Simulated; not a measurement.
Input:

Input:
```yaml
crystal:
  lattice:
    - [0.0, 2.8667873271, 2.8667873271]
    - [2.8667873271, 0.0, 2.8667873271]
    - [2.8667873271, 2.8667873271, 0.0]
  atoms:
    - { symbol: Se, position: [0.25, 0.25, 0.25] }
    - { symbol: Zn, position: [0.0, 0.0, 0.0] }
kpoints:
  mp_grid: { grid: [8, 8, 8] }
basis: { xc_grid: 2 }
hamiltonian:
  xc: pbe
  pseudopotentials: { kind: paw }
scf:
  occupations: { method: gaussian, width: 0.01 }
relax:
  f_tol: 0.01
  max_steps: 60
  cell: { stress_tol: 0.008 }
output: { eigenvalues: true }
```

Output (shortened):

```
Pseudopotential: Se, paw, valence charge 16
Pseudopotential: Zn, paw, valence charge 12
Functional definition: PBE
Crystal: 2 atoms, lattice volume = 47.121 Å³
Basis set: ecut = 420 eV, 941 PW (Γ), exchange–correlation on 60×60×60 points (8 copies of the dense FFT grid, shifted against one another)
Bands: 18, of which v1, the nominal top of the filled ones, is band 14 counted from 1 (13 counted from 0)
Symmetry: 24 space group operations
Space group: F-43m (ITA 216), of the structure as read, at distance tolerance 3.6e-5 Å
k-points: 29 of 512 (time reversal used)
SCF iter   1: F=—  HF=-8789.536584 eV  |F-HF|=—  |Δ(HF+E_count)|=         —  Δρ=7.93e-4  dr2=5.00e-4  ethr=1.77e-3  ⟨swp⟩=6.0  Hψ=2662  notcnv=0
preconditioner: auto → none
SCF iter   2: F=—  HF=-8789.536324 eV  |F-HF|=—  |Δ(HF+E_count)|=   2.60e-4  Δρ=4.41e-4  dr2=4.77e-5  ethr=1.79e-6  ⟨swp⟩=2.1  Hψ=1065  notcnv=0
SCF iter   3: F=—  HF=-8789.536339 eV  |F-HF|=—  |Δ(HF+E_count)|=   1.48e-5  Δρ=1.89e-4  dr2=1.16e-5  ethr=1.71e-7  ⟨swp⟩=2.0  Hψ=811  notcnv=0
SCF iter   4: F=—  HF=-8789.536342 eV  |F-HF|=—  |Δ(HF+E_count)|=   3.15e-6  Δρ=7.76e-5  dr2=1.26e-6  ethr=4.14e-8  ⟨swp⟩=2.0  Hψ=754  notcnv=0
iter 5 did not close the SCF: its close was put off for the readings that it lacked (scf_convergence_deferred on its scf_iter line)
SCF iter   5: F=-8789.536348 eV  HF=-8789.536347 eV  |F-HF|=7.32e-8  |Δ(HF+E_count)|=   5.16e-6  Δρ=8.31e-6  dr2=2.66e-8  ethr=4.50e-9  ⟨swp⟩=2.0  Hψ=783  notcnv=0
SCF iter   6: F=-8789.536348 eV  HF=-8789.536348 eV  |F-HF|=2.18e-9  |Δ(HF+E_count)|=   8.96e-8  Δρ=2.91e-6  dr2=2.73e-9  ethr=9.49e-11  ⟨swp⟩=2.9  Hψ=1909  notcnv=0
SCF 1 converged in 6 iterations: F = -8789.536348 eV  dr2 = 2.73e-9
relax step   1: F+E_penalty+E_count = -8789.53634752 eV  Δ(F+E_penalty+E_count) = +0.000e0 eV  max|allowed force component| = 1.480e-16 eV/Å  Δτ_max = 0.0000 Å  P = -0.021 GPa  Ω = 47.121 Å³  (6 SCF iters, dr2 threshold 1.00e-7 eV, accepted)
Crystal: 2 atoms, lattice volume = 47.108 Å³
iter 1 solved again at ethr=1.37e-10 eV; its pass at ethr=3.10e-3 eV (dr2=3.85e-8 eV) is discarded
SCF iter   1: F=—  HF=-8789.536356 eV  |F-HF|=—  |Δ(HF+E_count)|=         —  Δρ=8.56e-6  dr2=4.31e-8  ethr=1.37e-10  ⟨swp⟩=2.2  Hψ=2952  notcnv=0
preconditioner: auto → none
SCF iter   2: F=—  HF=-8789.536353 eV  |F-HF|=—  |Δ(HF+E_count)|=   2.67e-6  Δρ=6.38e-6  dr2=9.78e-9  ethr=1.37e-10  ⟨swp⟩=2.0  Hψ=754  notcnv=0
SCF iter   3: F=—  HF=-8789.536353 eV  |F-HF|=—  |Δ(HF+E_count)|=  9.55e-10  Δρ=2.31e-6  dr2=2.56e-9  ethr=3.49e-11  ⟨swp⟩=2.0  Hψ=754  notcnv=0
SCF iter   4: F=-8789.536353 eV  HF=-8789.536353 eV  |F-HF|=1.82e-12  |Δ(HF+E_count)|=  9.13e-10  Δρ=5.81e-7  dr2=8.28e-11  ethr=4.02e-12  ⟨swp⟩=4.1  Hψ=1787  notcnv=0
SCF 2 converged in 4 iterations: F = -8789.536353 eV  dr2 = 8.28e-11
relax step   2: F+E_penalty+E_count = -8789.53635293 eV  Δ(F+E_penalty+E_count) = -5.405e-6 eV  max|allowed force component| = 1.850e-17 eV/Å  Δτ_max = 0.0000 Å  P = -0.005 GPa  Ω = 47.108 Å³  energy of the carried Pulay correction = +4.305e-6 eV  (4 SCF …
Crystal: 2 atoms, lattice volume = 47.108 Å³
iter 1 solved again at ethr=7.40e-8 eV; its pass at ethr=3.10e-3 eV (dr2=2.07e-5 eV) is discarded
SCF iter   1: F=—  HF=-8789.536355 eV  |F-HF|=—  |Δ(HF+E_count)|=         —  Δρ=5.85e-7  dr2=1.38e-10  ethr=7.40e-8  ⟨swp⟩=2.7  Hψ=3874  notcnv=0
preconditioner: auto → none
SCF iter   2: F=—  HF=-8789.536353 eV  |F-HF|=—  |Δ(HF+E_count)|=   2.03e-6  Δρ=2.75e-7  dr2=3.04e-11  ethr=4.92e-13 (applied; sched 1.00e-12)  ⟨swp⟩=3.1  Hψ=1292  notcnv=0
SCF iter   3: F=—  HF=-8789.536353 eV  |F-HF|=—  |Δ(HF+E_count)|=    0.00e0  Δρ=2.06e-7  dr2=9.32e-12  ethr=1.09e-13 (applied; sched 1.00e-12)  ⟨swp⟩=2.0  Hψ=777  notcnv=0
SCF iter   4: F=—  HF=-8789.536353 eV  |F-HF|=—  |Δ(HF+E_count)|=  3.64e-12  Δρ=5.77e-8  dr2=9.03e-13  ethr=3.33e-14 (applied; sched 1.00e-12)  ⟨swp⟩=2.0  Hψ=754  notcnv=0
SCF iter   5: F=-8789.536353 eV  HF=-8789.536353 eV  |F-HF|=0.00e0  |Δ(HF+E_count)|=    0.00e0  Δρ=1.96e-8  dr2=1.83e-13  ethr=1.00e-12  ⟨swp⟩=5.0  Hψ=1933  notcnv=0
SCF 3 converged in 5 iterations: F = -8789.536353 eV  dr2 = 1.83e-13
relax step   3: F+E_penalty+E_count = -8789.53635293 eV  Δ(F+E_penalty+E_count) = -1.273e-11 eV  max|allowed force component| = 5.435e-17 eV/Å  Δτ_max = 0.0000 Å  P = -0.005 GPa  Ω = 47.108 Å³  stress off target by 5.08e-3 GPa  SCF on the basis re-selected at …
basis re-selected at this cell: Δ(F+E_penalty+E_count) = -1.273e-11 eV, ΔP =  0.000 GPa vs the last step
the relaxation is at rest under the 24 symmetry operations that the run kept from its start: a minimum is not shown …
SCF converged after 5 iterations
Stability not checked: this state was not tested for a lower state beside it, because too few of the mixer's solves of this state at the end of the SCF gave a …
Free energy (F): -8789.536353 eV
Harris-Foulkes:  -8789.536353 eV  (|F-HF|=0.00e0)
Internal energy: -8789.536353 eV  (E = F + TS)
E sigma→0 (E₀):  -8789.536353 eV
Fermi energy:    6.891202 eV
--- Per-component energies (eV) ---
  E_band       = -391.787805
  E_kinetic    = 249.332958
  E_local      = -4442.481345  (includes V_loc(G=0)·N_el)
  E_nonlocal   = 18.693332
  E_hartree    = 2055.608529
  E_xc         = -241.026241
  E_vxc        = -149.651138  (∫ρ·V_xc dr)
  E_paw        = -3739.772674  (= ΣΔE_a)
  E_vpaw       = -178.897745  (= ΣTr[D̂ρ^β])
  E_aug_tail   = -0.000934  (compensation charges beyond the density's cutoff)
  E_ewald      = -2689.889978
  E_smearing   =  0.000000  (= −TS)
  E_closure    = 0.000000  (closes the sum)
  Σ components = -8789.536353   (vs F -8789.536353, Δ=0.00e0)
  [band-id]    e_kinetic+e_local+e_nonlocal+2·e_hartree+e_vxc+e_vpaw+e_augmentation_tail = -391.787815   (vs E_band -391.787805, Δ=-9.39e-6)
--- Forces (eV/Å), atoms counted from 1 ---
  atom   1  Se     0.00000000     0.00000000     0.00000000
  atom   2  Zn     0.00000000     0.00000000     0.00000000
  max |Σ_I F_I| component: 5.78e-17 eV/Å
--- Stress (GPa, compression-positive) ---
       -0.005079       0.000000       0.000000
        0.000000      -0.005079       0.000000
        0.000000       0.000000      -0.005079
  P = ⅓ Tr σ = -0.0051 GPa (-0.051 kbar)
--- Band table (eV; the first three rows and the last of 29) ---
  k-point 0: bands = ["-40.4663", "-40.4663", "-40.4663", "-40.4625", "-40.4625", "-6.7318", "-0.1061", "-0.1061", "-0.1061", "0.2343", "0.2343", "6.3152", "6.3152", "6.3152", "7.4672", "12.1344", "12.1344", "12.1344"]
  k-point 1: bands = ["-40.4663", "-40.4663", "-40.4663", "-40.4625", "-40.4625", "-6.6377", "-0.0972", "-0.0915", "-0.0915", "0.2331", "0.2331", "5.0199", "6.1728", "6.1728", "8.4621", "12.0502", "12.3766", "12.3766"]
  k-point 2: bands = ["-40.4663", "-40.4663", "-40.4663", "-40.4625", "-40.4625", "-6.3945", "-0.0592", "-0.0592", "-0.0390", "0.2345", "0.2345", "3.3575", "5.8669", "5.8669", "8.9724", "12.7440", "12.7440", "12.7836"]
  k-point 28: bands = ["-40.4663", "-40.4662", "-40.4660", "-40.4625", "-40.4624", "-5.7483", "0.0088", "0.0836", "0.2067", "0.2085", "0.5076", "1.7976", "3.6935", "3.8114", "11.7078", "11.7985", "13.2075", "14.0315"]
--- Relaxed structure (2 steps of the walk, 2 accepted, 1 SCFs on fresh bases) ---
  F+E_penalty+E_count = -8789.53635293 eV   max|allowed force component| = 5.435e-17 eV/Å   (the final SCF, on the basis selected at the relaxed cell)
  cell:  # Å, volume = 47.1077 Å³
    - [0.0, 2.8665142059704944, 2.8665142059704944]
    - [2.8665142059704944, 0.0, 2.8665142059704944]
    - [2.8665142059704944, 2.8665142059704944, 0.0]
  atoms:
    - { symbol: Se, position: [0.25, 0.25, 0.25] }
    - { symbol: Zn, position: [0.0, 0.0, 0.0] }
```

Cost: around 7 core-seconds (rough) on shared cores.

The cell was relaxed with PBE under the symmetry of its start. Spin–orbit coupling is left out wherever it is not named.

Potentials: the later of the program's two PAW sets.

The program is a plane-wave DFT code.
